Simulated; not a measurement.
B:
```yaml
crystal:
  lattice:
    - [-1.14686, 1.14686, 1.14686]
    - [1.14686, -1.14686, 1.14686]
    - [1.14686, 1.14686, -1.14686]
  atoms:
    - { symbol: B, position: [0.00000, 0.00000, 0.00000] }
```

Relaxed with r²SCAN. Special points in fractions of this cell's reciprocal vectors: Γ (0.000, 0.000, 0.000); H (0.500, -0.500, 0.500); N (0.000, 0.000, 0.500).

Question: List the band energies nearest the Fermi level at these points for the unnamed program at the r²SCAN level (PAW).

Answer: In eV from the Fermi level; about four levels below and three above (degenerate sets whole), none deeper than 8.9 eV; … stands for higher levels left out; points with the same levels are listed once.

```tsv
k	below	above
Γ	–	…
H	–	0.59 0.59 0.59 …
N	-5.04	…
```

Space group Im-3m (bcc (W type)). The cell is a constructed one: a structure type filled with these elements; neither database checked (COD, Materials Project) lists it. It is not the phase usual at ambient conditions (space group No. 166). The cell was relaxed with r²SCAN under the symmetry of its start. At this level the phase is mechanically unstable.

Potentials: the earlier of the program's two PAW sets.
